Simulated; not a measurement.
Relaxed KNbO3 (cubic perovskite):

```yaml
crystal:
  lattice:
    - [8.05279, 0.00000, 0.00000]
    - [0.00000, 4.02640, 0.00000]
    - [0.00000, 0.00000, 4.02640]
  atoms:
    - { symbol: K, position: [0.00000, 0.00000, 0.00000] }
    - { symbol: K, position: [0.50000, 0.00000, 0.00000] }
    - { symbol: Nb, position: [0.25000, 0.50000, 0.50000] }
    - { symbol: Nb, position: [0.75000, 0.50000, 0.50000] }
    - { symbol: O, position: [0.00000, 0.50000, 0.50000] }
    - { symbol: O, position: [0.50000, 0.50000, 0.50000] }
    - { symbol: O, position: [0.25000, 0.50000, 0.00000] }
    - { symbol: O, position: [0.75000, 0.50000, 0.00000] }
    - { symbol: O, position: [0.25000, 0.00000, 0.50000] }
    - { symbol: O, position: [0.75000, 0.00000, 0.50000] }
```

A phonon eigenvector at X = (0.5, 0.0, 0.0) is frozen into this cell: atom i moves by Q times the vector below, so Q is the largest atomic displacement, in Å. The cell is held. It is one choice among 2 degenerate patterns. (q is in reciprocal vectors of the primitive cell; the cell shown is doubled to hold the pattern.)

```csv
atom,x,y,z
Nb3,0.000,0.000,-0.705
Nb4,0.000,0.000,0.705
O7,0.000,0.000,1.000
O8,0.000,0.000,-1.000
O9,0.000,0.000,0.824
O10,0.000,0.000,-0.824
```

Atoms not listed stay in place.

The numbers are results of PBE (plane waves to 420 eV, PAW, scalar-relativistic), not measurements. k mesh 4×8×8 (Γ-centred), Fermi-Dirac smearing 0.05 eV. Energies are smeared free energies. Left out: 2 of 13 points, with atoms too close for the PAW data. KNbO3 is run without spin polarisation. KNbO3 was relaxed with its symmetry unable to fall. This is a high-temperature form of KNbO3. The zero of ΔE is the undisplaced structure.

```csv
Q (Å),ΔE (meV/cell)
-0.147,196.2
-0.117,42.2
-0.088,-15.8
-0.059,-20.7
-0.029,-7.4
0.000,0.0
0.029,-7.4
0.059,-20.7
0.088,-15.8
0.117,42.2
0.147,196.2
```

### Question
Is this a single well or a double well?

### Answer
A double well: the undisplaced structure is a maximum between two minima.

### Question
By a smooth curve, how deep is the well, measured from the undisplaced structure?

### Answer
22.7 meV/cell, cell held fixed.

### Question
By a smooth curve through the points, how far does the most displaced atom move to reach the deepest minimum?

### Answer
0.070 Å from zero.

(For displaced atoms, the force is minus the slope of the energy, and its curvature is a force constant, which sets phonon frequencies.)
